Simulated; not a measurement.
Input for the program (plane-wave DFT, PAW):

```yaml
crystal:
  lattice:
    - [3.6985113564, 0.0, 0.0]
    - [0.0, 3.6985113564, 0.0]
    - [0.0, 0.0, 3.6985113564]
  atoms:
    - { symbol: Ca, position: [0.0, 0.0, 0.0] }
    - { symbol: Sc, position: [0.5, 0.5, 0.5] }
basis:
  ecutwfc: 420
kpoints:
  mp_grid: { grid: [12, 12, 12] }
hamiltonian:
  xc: pbe
scf:
  occupations: { method: gaussian, width: 0.1 }
output:
  forces: true
  stress: true
  eigenvalues: true
  populations: true
```

It can be run as
```bash
dft run input.yaml --threads 1 --pin off --backend cpu --events-out ev --progress --plain --runs-dir out  # memory cap (--max-ram) not shown
```

Computed with an electronic-structure code, DFT PBE, scalar-relativistic, plane waves, PAW.

Part of what the program printed, abridged:

```
Pseudopotentials: kind: paw
Pseudopotential: Ca, paw, valence charge 10, recommended cutoff 420 eV (normal)
Pseudopotential: Sc, paw, valence charge 11, recommended cutoff 420 eV (normal)
Functional definition: PBE
Crystal: 2 atoms, lattice volume = 50.592 Å³
Basis set: ecut = 420 eV, 1021 PW (Γ), exchange–correlation on 50×50×50 points (8 copies of the dense FFT grid, shifted against one another)
Bands: 15, of which v1, the nominal top of the filled ones, is band 11 counted from 1 (10 counted from 0)
Symmetry: 48 space group operations
Space group: Pm-3m (ITA 221), of the structure as read, at distance tolerance 3.7e-5 Å
k-points: 84 of 1728
Initial density: superposition of atomic densities (neutral atoms: chi_scale 0, normalization atom), corrected by the library's trained network
Initial wavefunctions: pseudopotential atomic-orbital guess
Functional: x = pbe(κ = 0.804, μ = 0.21951497), c = pbe(β = 0.06672455)
SCF iter   1: F=—  HF=-3951.769275 eV  |F-HF|=—  |Δ(HF+E_count)|=         —  Δρ=3.07e-3  dr2=3.43e-3  ethr=1.77e-3  ⟨swp⟩=5.6  Hψ=7354  notcnv=0
SCF iter   2: F=—  HF=-3951.769236 eV  |F-HF|=—  |Δ(HF+E_count)|=   3.96e-5  Δρ=1.75e-3  dr2=1.51e-3  ethr=1.63e-5  ⟨swp⟩=1.0  Hψ=1936  notcnv=0
SCF iter   3: F=—  HF=-3951.769189 eV  |F-HF|=—  |Δ(HF+E_count)|=   4.65e-5  Δρ=2.48e-4  dr2=3.77e-5  ethr=7.21e-6  ⟨swp⟩=2.0  Hψ=1436  notcnv=0
SCF iter   4: F=—  HF=-3951.769151 eV  |F-HF|=—  |Δ(HF+E_count)|=   3.81e-5  Δρ=8.13e-5  dr2=3.39e-6  ethr=1.79e-7  ⟨swp⟩=2.0  Hψ=2016  notcnv=0
SCF iter   5: F=—  HF=-3951.769151 eV  |F-HF|=—  |Δ(HF+E_count)|=   3.60e-7  Δρ=3.27e-5  dr2=7.54e-7  ethr=1.61e-8  ⟨swp⟩=2.0  Hψ=2087  notcnv=0
SCF iter   6: F=-3951.769151 eV  HF=-3951.769151 eV  |F-HF|=2.94e-8  |Δ(HF+E_count)|=   5.42e-8  Δρ=1.28e-5  dr2=8.70e-8  ethr=4.76e-10  ⟨swp⟩=2.9  Hψ=4211  notcnv=0
SCF 1 converged in 6 iterations: F = -3951.769151 eV  dr2 = 8.70e-8
SCF converged after 6 iterations
Free energy (F): -3951.769151 eV
Harris-Foulkes:  -3951.769151 eV  (|F-HF|=2.94e-8)
Internal energy: -3951.749275 eV  (E = F + TS)
E sigma→0 (E₀):  -3951.759213 eV
Entropy (-TS):   -0.019876 eV (-9.938 meV/atom)
Fermi energy:    9.283236 eV
--- Per-component energies (eV) ---
  E_band       = -293.071849
  E_kinetic    = 542.598390
  E_local      = -1543.208191  (includes V_loc(G=0)·N_el)
  E_nonlocal   = 149.048256
  E_hartree    = 520.671466
  E_xc         = -242.251855
  E_vxc        = -301.285571  (∫ρ·V_xc dr)
  E_paw        = -1814.509970  (= ΣΔE_a)
  E_vpaw       = -181.575070  (= ΣTr[D̂ρ^β])
  E_aug_tail   = 0.000003  (compensation charges beyond the density's cutoff)
  E_ewald      = -1564.097375
  E_smearing   = -0.019876  (= −TS)
--- Forces (eV/Å), atoms counted from 1 ---
  atom   1  Ca     0.00000000     0.00000000     0.00000000
  atom   2  Sc     0.00000000     0.00000000     0.00000000
--- Stress (GPa, compression-positive) ---
        9.276157       0.000000       0.000000
        0.000000       9.276157       0.000000
        0.000000       0.000000       9.276157
  P = ⅓ Tr σ = 9.2762 GPa (92.762 kbar)
--- Band table (eV; the first three rows and the last of 84) ---
  k-point 0: bands = ["-40.4654", "-31.2846", "-19.0883", "-19.0883", "-19.0883", "-12.3010", "-12.3010", "-12.3010", "4.2782", "8.1962", "8.1962", "11.0571", "11.0571", "11.0571", "13.1044"]
  k-point 1: bands = ["-40.4651", "-31.2839", "-19.0922", "-19.0877", "-19.0877", "-12.3126", "-12.3007", "-12.3007", "4.3742", "8.2292", "8.2498", "11.0290", "11.0290", "11.0842", "12.9952"]
  k-point 2: bands = ["-40.4643", "-31.2822", "-19.1031", "-19.0862", "-19.0862", "-12.3441", "-12.2996", "-12.2996", "4.6561", "8.2983", "8.4081", "10.9550", "10.9550", "11.1614", "12.6874"]
  k-point 83: bands = ["-40.4529", "-31.2524", "-19.1368", "-19.1368", "-19.1368", "-12.4319", "-12.4319", "-12.4319", "9.1950", "9.1950", "9.1950", "9.5767", "9.5767", "9.5767", "12.1447"]
--- Löwdin populations: 2 sites ---
  site symbol q [e]
     0     Ca      9.0047
     1     Sc     11.3741
  spilling = 0.029582 (of n_electrons = 21.000000)
```

The run converged.

Spin polarisation was left out, and a magnetic state may lie lower.

Time and hardware: the PBE single point behind this (2 atoms in its input) needed 6.1 s of wall time on one thread (processor not recorded). The program was a development build.
